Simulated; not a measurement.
Starting cell, HgS (cinnabar type, space group P3_221):

```
CELL_PARAMETERS angstrom
      4.13867     0.00000     0.00000
     -2.06933     3.58419     0.00000
      0.00000     0.00000     9.40786
ATOMIC_POSITIONS crystal
  Hg 0.71009 0.00000 0.66667
  Hg 0.00000 0.71009 0.33333
  Hg 0.28991 0.28991 0.00000
  S  0.49985 0.00000 0.16667
  S  0.00000 0.49985 0.83333
  S  0.50015 0.50015 0.50000
```

In this cell atom 5 (S, nearest neighbour Hg at 2.387 Å; its periodic images, 4.1 Å or more away, move with it) is moved by s along Cartesian x, unit vector (1.000, 0.000, 0.000); all other atoms and the cell stay fixed.

All values below come from PBEsol (plane waves to 420 eV, PAW, scalar-relativistic). k mesh 8×8×3 (Γ-centred), Fermi-Dirac smearing 0.05 eV. E stands for the smeared free energy. HgS was relaxed with its symmetry unable to fall. Spin-orbit coupling is left out, though Hg is heavy. ΔE is measured from the undisplaced structure.

```json
[
 {"s (Å)": "-0.720", "ΔE (meV/cell)": "697"},
 {"s (Å)": "-0.576", "ΔE (meV/cell)": "483"},
 {"s (Å)": "-0.432", "ΔE (meV/cell)": "299"},
 {"s (Å)": "-0.288", "ΔE (meV/cell)": "148"},
 {"s (Å)": "-0.144", "ΔE (meV/cell)": "41"},
 {"s (Å)": "0.000", "ΔE (meV/cell)": "0"},
 {"s (Å)": "0.144", "ΔE (meV/cell)": "51"},
 {"s (Å)": "0.288", "ΔE (meV/cell)": "226"},
 {"s (Å)": "0.432", "ΔE (meV/cell)": "555"},
 {"s (Å)": "0.576", "ΔE (meV/cell)": "withheld"},
 {"s (Å)": "0.720", "ΔE (meV/cell)": "1759"}
]
```

Fit a polynomial form (powers 2, 3, 4) to the given rows and predict ΔE at s = 0.576.

Least squares on the 10 given rows: ΔE = (2213)·s² + (1437)·s³ + (296.1)·s⁴, in meV/cell with s in Å; root-mean-square residual 7.2 meV/cell. At 0.576 the fit gives 1041 meV/cell; the calculation gives 1063 meV/cell, so the interpolation is off by -22 (-2.1 %). The quadratic term alone would give 734 meV/cell.

(A displaced cell: forces are minus the slopes of the energy, force constants its curvatures, and phonons follow from these.)
